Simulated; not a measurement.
A bilayer cut from bulk BN (h-BN type, space group P6_3/mmc), in the bulk's stacking and in-plane cell, with 15 Å of vacuum. The upper layer (atoms 3 to 4) slides over the lower.

```xyz
4
Lattice="2.5064 0.0000 0.0000 1.2532 2.1706 0.0000 0.0000 0.0000 18.3069" Properties=species:S:1:pos:R:3 pbc="T T T"
B      2.5064     1.4471     7.4724
N      1.2532     0.7235     7.4707
B      1.2532     0.7235    10.8345
N      2.5064     1.4471    10.8362
```

In-plane vectors a = (2.506, 0.000) Å, b = (1.253, 2.171) Å, area 5.44 Å². The shift is s times the vector a (length 2.506 Å), so s = 1 restores the start. Atoms relax along the normal only. γ = [E(shift) − E(0)] / area.

Method: PBE-D3(BJ) (plane waves to 420 eV, PAW, scalar-relativistic). k mesh 15×15×1 (Γ-centred), Fermi-Dirac smearing 0.05 eV. E is the zero-smearing estimate. BN was relaxed with its symmetry unable to fall. The zero of γ is zero shift.

```csv
s,γ (mJ/m²)
0.000,0.0
0.083,2.6
0.167,9.0
0.250,17.3
0.333,24.7
0.417,30.2
0.500,31.5
0.583,30.2
0.667,24.7
0.750,17.3
0.833,9.0
0.917,2.6
```

Does γ have a local minimum between the ends of the line, and at which s?

No computed point is one.

By a periodic cubic spline through the points, what shear stress does the steepest rise of γ from s = 0 correspond to?

0.40 GPa. A slope of 1 mJ/m² per Å is 0.01 GPa.

(The slope of γ gives the shear force per area between the displaced halves; near zero shift its curvature is an elastic stiffness.)
